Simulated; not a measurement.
W₂C:
```xyz
3
Lattice="3.0492 0.0000 0.0000 -1.5246 2.6407 0.0000 0.0000 0.0000 4.6545" Properties=species:S:1:pos:R:3 pbc="T T T"
C      0.0000     0.0000     0.0000
W      0.0000     1.7605     1.1806
W      1.5246     0.8802     3.4739
```

Relaxed with r²SCAN. Special points in fractions of this cell's reciprocal vectors: Γ (0.000, 0.000, 0.000); M (0.500, 0.000, 0.000); K (0.333, 0.333, 0.000); A (0.000, 0.000, 0.500); L (0.500, 0.000, 0.500); H (0.333, 0.333, 0.500).

Question: List the band energies nearest the Fermi level at these points for r²SCAN with spin–orbit coupling in a plane-wave PAW code.

Answer: In eV from the Fermi level; about four levels below and three above (degenerate sets whole), none deeper than 8.9 eV; points with the same levels are listed once.

| k | below | above |
|---|---|---|
| Γ | -0.98 -0.98 -0.84 -0.84 | 0.61 0.61 0.62 0.62 |
| M | -3.77 -3.77 -2.01 -2.01 | 1.47 1.47 2.44 2.44 |
| K | -3.89 -3.89 -3.82 -3.82 | 1.03 1.03 1.09 1.09 |
| A | -2.60 -2.60 -2.19 -2.19 | 1.04 1.04 1.21 1.21 |
| L | -2.74 -2.74 -0.51 -0.51 | 0.26 0.26 2.18 2.18 |
| H | -2.98 -2.98 -0.41 -0.41 | 0.60 0.60 0.62 0.62 |

Space group P-3m1. The r²SCAN relaxation kept the symmetry of its start; of distortions, only those at the zone centre were tested. No spin polarisation was allowed.

Potentials: the later of the program's two PAW sets.
